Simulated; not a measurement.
A starting guess for YB3C3:

```xyz
14
Lattice="4.8400 0.0000 0.0000 0.0000 4.8400 0.0000 0.0000 0.0000 4.8400" Properties=species:S:1:pos:R:3 pbc="T T T"
Y      0.0000     0.0000     0.0000
Y      2.4200     2.4200     2.4200
B      1.2100     2.4200     0.0000
B      3.6300     2.4200     0.0000
B      0.0000     1.2100     2.4200
B      0.0000     3.6300     2.4200
B      2.4200     0.0000     1.2100
B      2.4200     0.0000     3.6300
C      1.2100     0.0000     2.4200
C      3.6300     0.0000     2.4200
C      2.4200     1.2100     0.0000
C      2.4200     3.6300     0.0000
C      0.0000     2.4200     1.2100
C      0.0000     2.4200     3.6300
```

Q: What pressure does r²SCAN (plane waves, PAW) find here?

A: -6.1 GPa.

Q: Cell and atoms are relaxed under the start's symmetry. What changes?

A: The volume shrinks by 2.4 % and the energy changes by -4 meV/atom; space group Pm-3n. Structure at the end of this first relaxation, on a coarse k-mesh:
```xyz
14
Lattice="4.8013 0.0000 0.0000 0.0000 4.8013 0.0000 0.0000 0.0000 4.8013" Properties=species:S:1:pos:R:3 pbc="T T T"
Y      0.0000     0.0000     0.0000
Y      2.4006     2.4006     2.4006
B      1.2003     2.4006     0.0000
B      3.6009     2.4006     0.0000
B      0.0000     1.2003     2.4006
B      0.0000     3.6009     2.4006
B      2.4006     0.0000     1.2003
B      2.4006     0.0000     3.6009
C      1.2003     0.0000     2.4006
C      3.6009     0.0000     2.4006
C      2.4006     1.2003     0.0000
C      2.4006     3.6009     0.0000
C      0.0000     2.4006     1.2003
C      0.0000     2.4006     3.6009
```

The start of the workflow was typed in or built on a structure type; neither database checked (COD, Materials Project) lists it. Whether it is the stable phase at ambient conditions was not checked. Symmetry was held in the r²SCAN relaxation; whether a distortion lowers the energy is not shown. The run is not spin-polarised.

Potentials: the earlier of the program's two PAW sets. The files were generated under PBE; for other functionals the program regenerates the frozen cores, and for LDA and PBEsol the local potential too.
